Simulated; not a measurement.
**Ga2GeO: balancing the decomposition**

Level of theory: DFT PBE, scalar-relativistic, plane waves, PAW. Settings: cutoff 420 eV, Γ-centred meshes spaced at most about 0.3 Å⁻¹, and about 0.25 Å⁻¹ or finer for metals (2π included), Gaussian smearing. No spin polarisation.

The zero of energy is the elements' standard structures at the same level (O₂ as a molecule); no fitted shifts are applied.

These are static total energies at zero pressure.

A trial structure of Ga2GeO (reached from: Co2SbTe type (P-6m2); relaxed: space group P-6m2 (No. 187), a = 2.995 Å, c = 7.993 Å) has a formation energy of -0.352 eV/atom. At its composition the lowest mixture among the elements and 8 reference phases computed alike (others may be missing) consists of these:

```
       phase             source  ΔE_f (eV/atom)
  Ga (solid)            element          -0.001
  Ge (solid)            element          -0.003
Ga2O3 (C2/m)  Materials Project          -1.823
```

The lowest database cells of Ga (-0.001) and Ge (-0.003) lie slightly below the reference, hence the non-zero entries.

Question: Write the balanced decomposition and find its energy per atom, per formula unit and per mole of formula units.

Answer: Balancing Ga, Ge and O gives 3 Ga2GeO → 4 Ga + 3 Ge + Ga2O3. The left side holds 12 atoms, and the products take 4/12 (Ga), 3/12 (Ge) and 5/12 (Ga2O3) of them. The mixture therefore lies at 4/12 × (-0.001) + 3/12 × (-0.003) + 5/12 × (-1.823) = -0.761 eV/atom. The reaction energy is -0.761 − (-0.352) = -0.409 eV/atom. Times 4 atoms that is -1.636 eV per Ga2GeO, and times 96.485 it is -158 kJ per mole of Ga2GeO. Decomposition is downhill, so the trial structure is unstable against this mixture.
